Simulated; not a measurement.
The relaxed structure here is a generated cell of Ni: the first start was made by placing the elements on the sites of a structure type, and the end was not matched to a known phase here, so it may be hypothetical. Known forms of Ni include space group No. 225.

The end point of a relaxation of Ni. Computed with PBE (plane waves to 420 eV, PAW, scalar-relativistic).

```xyz
2
Lattice="-2.2274 2.2274 1.2108 2.2274 -2.2274 1.2108 2.2274 2.2274 -1.2108" Properties=species:S:1:pos:R:3 pbc="T T T"
Ni     0.0000     2.2274     0.6054
Ni     0.0000     0.0000     0.0000
```

Q: Determine the symmetry and give the standard cell with its independent sites.

A: Space group I4₁/amd, origin choice 1 (No. 141); a = b = 4.455 Å, c = 2.422 Å, α = β = γ = 90.00°

```
atom  site  symmetry       x       y       z
----  ----  --------  ------  ------  ------
Ni      4a      -4m2  0.0000  0.0000  0.0000
```

This is the AFLOW prototype A_tI4_141_a (A5, as in Sn).

Q: Give the shortest distances between elements (the closest pairs, up to four, under 3.6 Å).

A: Ni–Ni 2.31 Å.

```yaml
volume_per_atom: 12.01 Å³
band_gap: zero (metallic)
Density of states at the Fermi level: about 1.7 states/eV/atom (0.05 eV Fermi–Dirac broadening, 22×22×22 k-mesh)
magnetic_moment: net 0.67 μB/atom, ferromagnetic
```

Spin state reached: ferromagnetic (net 0.67 μB/atom), from parallel starting moments; other spin orders were not run from this start.

The run could not lose the symmetry of its start: the end is stationary, and may be a saddle point rather than a minimum.

All atoms sit on sites fixed by symmetry, so only the cell could relax.
